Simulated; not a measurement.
Molecular dynamics on a 1×1×1 supercell (4 atoms) of CdHgS2 (ordering on zincblende), relaxed with r2SCAN. Forces come from r2SCAN in a PAW code: constant energy and volume (NVE), velocities drawn at 1700 K, steps of 1 fs. Spin polarisation is off, nuclei are classical, and the run is far too short for thermal averages. The structure comes from a prototype and may be hypothetical.

```yaml
crystal:
  lattice:
    - [2.0893007432, 1.2062583465, 6.8025831617]
    - [-2.0893007432, 1.2062583465, 6.8025831617]
    - [0.0, -2.4125166931, 6.8025831617]
  atoms:
    - { symbol: Cd, position: [1.000651093, 0.000651093, 0.000651093] }
    - { symbol: Hg, position: [0.4996895811, 0.4996895811, 0.4996895811] }
    - { symbol: S, position: [0.3739237541, 0.3739237541, 0.3739237541] }
    - { symbol: S, position: [0.8757355718, 0.8757355718, 0.8757355718] }
kpoints:
  mp_grid: { grid: [4, 4, 4] }
hamiltonian:
  xc: r2scan
scf:
  occupations: { method: fermi_dirac, width: 0.146 }
md:
  ensemble: nve
  temperature: 1700
  timestep: 1.0
  n_steps: 40
  initial_velocities: maxwell_boltzmann
  seed: 4293
```

Command: `dft run input.yaml --threads 4 --pin off --max-ram 3686MiB --backend cpu --events-out ev --progress --plain --runs-dir out`. It ended after 7.6 min on 4 threads of Intel(R) Xeon(R) Processor @ 2.50GHz (Skylake/Cascade Lake), with other jobs on the host; peak host memory 0.73 GiB.

| step | t (fs) | T (K) | free energy F from step 0 (meV/atom) | kinetic energy (meV/atom) | largest force (eV/Å) |
| --- | --- | --- | --- | --- | --- |
| 0 | 0 | 1700 | 0.0 | 164.8 | 0.02 |
| 1 | 1 | 1697 | 0.2 | 164.6 | 0.09 |
| 2 | 2 | 1691 | 0.9 | 163.9 | 0.17 |
| 3 | 3 | 1681 | 1.9 | 163.0 | 0.25 |
| 4 | 4 | 1667 | 3.2 | 161.6 | 0.32 |
| 5 | 5 | 1650 | 4.9 | 159.9 | 0.39 |
| 6 | 6 | 1629 | 6.9 | 157.9 | 0.46 |
| 7 | 7 | 1605 | 9.2 | 155.6 | 0.53 |
| 8 | 8 | 1579 | 11.8 | 153.1 | 0.60 |
| 9 | 9 | 1549 | 14.6 | 150.2 | 0.67 |
| 10 | 10 | 1517 | 17.7 | 147.1 | 0.73 |
| 11 | 11 | 1483 | 21.1 | 143.7 | 0.80 |
| 12 | 12 | 1446 | 24.6 | 140.2 | 0.86 |
| 13 | 13 | 1408 | 28.4 | 136.5 | 0.92 |
| 14 | 14 | 1368 | 32.2 | 132.6 | 0.98 |
| 15 | 15 | 1326 | 36.3 | 128.6 | 1.04 |
| 16 | 16 | 1284 | 40.4 | 124.4 | 1.09 |
| 17 | 17 | 1240 | 44.6 | 120.2 | 1.14 |
| 18 | 18 | 1196 | 48.8 | 116.0 | 1.19 |
| 19 | 19 | 1152 | 53.1 | 111.7 | 1.24 |
| 20 | 20 | 1108 | 57.4 | 107.4 | 1.29 |
| 21 | 21 | 1065 | 61.6 | 103.2 | 1.33 |
| 22 | 22 | 1022 | 65.8 | 99.1 | 1.37 |
| 23 | 23 | 980 | 69.8 | 95.0 | 1.41 |
| 24 | 24 | 939 | 73.8 | 91.0 | 1.44 |
| 25 | 25 | 900 | 77.6 | 87.2 | 1.47 |
| 26 | 26 | 863 | 81.2 | 83.6 | 1.49 |
| 27 | 27 | 827 | 84.7 | 80.2 | 1.51 |
| 28 | 28 | 794 | 87.9 | 77.0 | 1.53 |
| 29 | 29 | 763 | 90.9 | 74.0 | 1.54 |
| 30 | 30 | 735 | 93.6 | 71.3 | 1.55 |
| 31 | 31 | 709 | 96.1 | 68.8 | 1.55 |
| 32 | 32 | 687 | 98.3 | 66.6 | 1.55 |

The temperature goes from 1700 K to 687 K in 32 fs. The atoms start on their lattice sites with kinetic energy alone, so much of it first passes into potential energy. The conserved energy stays within 0.04 meV an atom. The job's limit cut the run after 32 of 40 steps.

Positions (Å) and forces (eV/Å) at step 32:
```
Cd   1.985   1.096   6.806     0.862   0.940  -0.453
Hg   0.023   0.057  10.264     0.782   0.180  -0.615
S   -0.026   0.039   7.348    -0.687  -0.961   0.997
S    0.248  -0.007  17.770    -0.956  -0.159   0.071
```
